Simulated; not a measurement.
In2O and its competing phases

The calculation used an electronic-structure code, DFT PBE, scalar-relativistic, plane waves, PAW. All cells share a 420 eV cutoff and Γ-centred k meshes spaced at most about 0.3 Å⁻¹ (about 0.25 or finer for metals, 2π included). No spin polarisation.

The zero of energy is the elements' standard structures at the same level (O₂ as a molecule); no fitted shifts are applied.

Temperature and zero-point effects are left out. No dispersion correction is applied, so the spacing and binding between layers, chains or molecules are poorly described (In2O P6_3/mmc).

The competitors are the elements and 1 reference phase of this chemical system (from databases or known types: In2O3), relaxed at the same level; other known phases may be missing.

The candidate was reached from: Re2C type (P6_3/mmc).

```cif
data_structure
_symmetry_space_group_name_H-M 'P6_3/mmc'
_symmetry_Int_Tables_number 194
_cell_length_a 3.2718
_cell_length_b 3.2718
_cell_length_c 13.7973
_cell_angle_alpha 90.000
_cell_angle_beta 90.000
_cell_angle_gamma 120.000
_cell_volume 127.91
loop_
_atom_site_label
_atom_site_type_symbol
_atom_site_symmetry_multiplicity
_atom_site_Wyckoff_symbol
_atom_site_fract_x
_atom_site_fract_y
_atom_site_fract_z
_atom_site_occupancy
In1 In 4 f 0.33333 0.66667 0.63390 1
O1 O 2 c 0.33333 0.66667 0.25000 1
```

Question: Into what would it decompose?

Answer: Its formation energy is -0.608 eV/atom. The lowest competing mixture at this composition is this:

```json
{"phase": "In", "space group": "-", "source": "element", "share of atoms": "0.4444", "ΔE_f (eV/atom)": "-0.0017"}
{"phase": "In2O3", "space group": "Ia-3 (No. 206)", "source": "Materials Project", "share of atoms": "0.5556", "ΔE_f (eV/atom)": "-1.556"}
```

The lowest database cell of In (-0.0017) lies slightly below the reference, hence the non-zero entry.

The mixture lies at -0.865 eV/atom, and the candidate lies 0.26 eV/atom above it. The candidate matches no cell in the subsets of the Crystallography Open Database and the Materials Project at hand. The margin is far too high for a likely synthesis. It has the anti-2H molybdenite type.
